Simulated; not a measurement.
### Question
Name crystals whose computed values (plane-wave PAW r²SCAN) fall in these windows: ε∞ 5.4 to 7.7; Θ_D (K) 1000 to 1400; G_Hill (GPa) 170 to 240.

### Answer


```csv
crystal,ε∞,Θ_D (K),G_Hill (GPa)
"SiC, 6H polytype",6.61,1190,203
```
Others may fit too.

The cell was relaxed under the symmetry of its start.

Potentials: the earlier of the program's two PAW sets.
